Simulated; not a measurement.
# Does relaxation matter for the field gradients of TlCl with iodine replacing Cl?

Start: a supercell of TlCl (CsCl type, Pm-3m) built from a Materials Project structure (computed, not necessarily an observed phase), with all atoms left at the host's positions.

Space group Fm-3m (No. 225); a = 15.3499 Å.

```csv
site,Wyckoff,site symmetry,x,y,z
Tl1,32f,.3m,0.3750,0.8750,0.8750
Tl6,32f,.3m,0.6250,0.1250,0.3750
I,4b,m-3m,0.5000,0.0000,0.0000
Cl18,24d,m.mm,0.5000,0.2500,0.2500
Cl21,8c,-43m,0.7500,0.2500,0.2500
Cl24,24e,4m.m,0.7500,0.5000,0.5000
Cl28,4a,m-3m,0.0000,0.5000,0.5000
```

One atom of each set is listed; the run and its k-mesh use a cell of 32 atoms with edges of 10.85, 10.85, 10.85 Å.

Level of theory: DFT, PBE, plane waves and PAW, scalar-relativistic, 420 eV cutoff, Γ-centred 2×2×2 k-points, Fermi–Dirac smearing 0.01 eV.

The largest force at the start is 0.37 eV/Å. Relaxing the ions at fixed cell moves them by 0.119 Å at most (atom 11, Tl) and 0.067 Å rms.

```csv
site,moved (Å),first shell before,first shell after,V_zz before (10²¹ V/m²),η before
Tl1,0.119,"7 Cl at 3.32 Å, 1 I at 3.32 Å","7 Cl at 3.20–3.40 Å, 1 I at 3.44 Å; also 3 Tl at 3.79 Å",-5.46,0.00
Tl6,0.037,8 Cl at 3.32 Å,8 Cl at 3.28–3.36 Å,-0.35,0.00
I,0.000,8 Tl at 3.32 Å,8 Tl at 3.44 Å,0.00,–
Cl18,0.000,8 Tl at 3.32 Å,8 Tl at 3.29–3.34 Å,-0.051,0.57
Cl24,0.058,8 Tl at 3.32 Å,8 Tl at 3.28–3.40 Å,0.008,0.00
```

**Question.** What are V_zz and η after the relaxation?

**Answer.** 

| site | V_zz after | η after | change of V_zz |
| --- | --- | --- | --- |
| Tl1 | -5.81 | 0.00 | -0.35 |
| Tl6 | 0.87 | 0.00 | +1.22 |
| I | 0.00 | – | 0.00 |
| Cl18 | 0.35 | 0.59 | +0.41 |
| Cl24 | -0.34 | 0.00 | -0.35 |

The largest change of V_zz is on Tl6, from -0.35 to 0.87. In per cent, |V_zz| changes by +6 on Tl (all sites that start above 0.5). V_zz changes sign on Tl6 (same axis), Cl18 (same axis). Other sites without a gradient aren't listed.

The defect repeats with the cell of 32 atoms, so it feels its images: sites between two images don't show the values beside a lone defect, and zeros or small values of η there can come from the images' arrangement. Spin–orbit coupling is left out, which by the program's warning shifts gradients at and beside heavy atoms such as Tl by some per cent, and by up to a factor of two.
Before: The neighbours have not yet relaxed around the defect (largest force 0.37 eV/Å), so a real crystal will differ.
After: The relaxation keeps the site symmetry m-3m of the start, so the impurity can't leave its site; a start off the site could end lower.

Of two timed runs behind this (inputs of 32 atoms), the shorter took 52 s of wall time and the longer 2.7 min, on one thread of Arm Neoverse V2. Launch command: `dft run input.yaml --threads 1 --pin off --max-ram 3072MiB --backend cpu --events-out ev --progress --plain --runs-dir out`. The machines were shared, so the times are rough. The program was a development build.
